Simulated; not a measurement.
## GeTe (alpha-GeTe type, space group R3m): scan of one atom of the cell

Starting cell, GeTe (alpha-GeTe type, space group R3m):

```
GeTe
1.0
    4.22663     2.44024     7.27983
   -2.11331     1.22012     3.63992
    0.00000    -2.44024     3.63992
Ge Te
2 2
Direct
  0.11712   0.23423   0.23423
  0.61712   0.23423   0.23423
  0.38288   0.76577   0.76577
  0.88288   0.76577   0.76577
```

Scan: atom 3 (Te, nearest neighbour Ge at 2.852 Å; its periodic images, 4.2 Å or more away, move with it) is displaced towards the nearest neighbour, direction (0.741, -0.428, 0.517) in Cartesian axes, by s. The other atoms stay.

These are PBE (plane waves to 420 eV, PAW, scalar-relativistic) values and carry that method's errors. k mesh 4×8×8 (Γ-centred), Fermi-Dirac smearing 0.05 eV. E stands for the smeared free energy. Compression counts positive. F∥ is the force on the atom along that direction. F⊥ is the part of the force across the line. GeTe was relaxed with its symmetry unable to fall. Spin-orbit coupling is left out, though Te is heavy. ΔE is measured from the undisplaced structure.

| s (Å) | ΔE (meV/cell) | |F⊥| (eV/Å) | F∥ (eV/Å) | P (GPa) |
|---|---|---|---|---|
| -0.290 | 123.3 | 0.123 | 0.774 | -0.08 |
| -0.232 | 82.1 | 0.103 | 0.645 | -0.16 |
| -0.174 | 48.5 | 0.083 | 0.513 | -0.19 |
| -0.116 | 22.9 | 0.061 | 0.368 | -0.18 |
| -0.058 | 6.2 | 0.037 | 0.202 | -0.11 |
| 0.000 | 0.0 | 0.013 | 0.008 | 0.00 |
| 0.058 | 6.0 | 0.021 | -0.223 | 0.17 |
| 0.116 | 26.7 | 0.052 | -0.496 | 0.40 |
| 0.174 | 64.6 | 0.085 | -0.821 | 0.69 |
| 0.232 | 123.1 | 0.121 | -1.208 | 1.06 |
| 0.290 | 206.1 | 0.158 | -1.667 | 1.52 |

Read from the data:

- Energy at s = 0.290 Å = 206.1 meV/cell
- Force along the line at s = -0.290 Å = 0.774 eV/Å
- Symmetry of the curve = not even: the positive side lies higher at ±0.290 Å
- Shape of the curve = a single well with its minimum at or next to zero displacement
- Force constant k = d²E/ds² at s = 0 (finite differences) = 3.64 eV/Å²
- Harmonic estimate at the end of the scan = ½ks² = 153.0 meV/cell against the computed 206.1 meV/cell, so the well is stiffer than harmonic there

(A displaced cell: forces are minus the slopes of the energy, force constants its curvatures, and phonons follow from these.)
